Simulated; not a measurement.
YbInCu4 in space group F-43m (No. 216; Cu on 16e, In on 4a, Yb on 4c), PBE in a plane-wave PAW code, all energies at zero smearing, with the estimated change up to a 700 eV cutoff added, with one set of potentials and settings (totals compare only within such a set). Cell of 6 atoms (4 Cu, 1 In, 1 Yb): -45894.915 eV.

| element | reference phase | E (eV/atom) |
|---|---|---|
| Cu | Fm-3m, 1 atoms in the cell | -6625.1757 |
| In | I4/mmm, 1 atoms in the cell | -5597.8481 |
| Yb | Fm-3m, 1 atoms in the cell | -13795.0278 |

Formation energy per atom, worked out: (-45894.915 − 4×(-6625.1757) − 1×(-5597.8481) − 1×(-13795.0278))/6 = -0.223 eV/atom (-21 kJ per mol of atoms), at 0 K, without zero-point energy or fitted corrections.

The workflow started from an entry of the Crystallography Open Database (COD). Its standing as an ambient phase is unchecked. Symmetry was held in the PBE relaxation; its stability against distortions is not shown here. The workflow began spin-polarised and lost its moments. The 4f shell is in the valence. No Hubbard U is applied. The references are the lowest solids computed at this level, not always the standard phases. Spin–orbit coupling is left out wherever it is not named.

Potentials: the later of the program's two PAW sets.
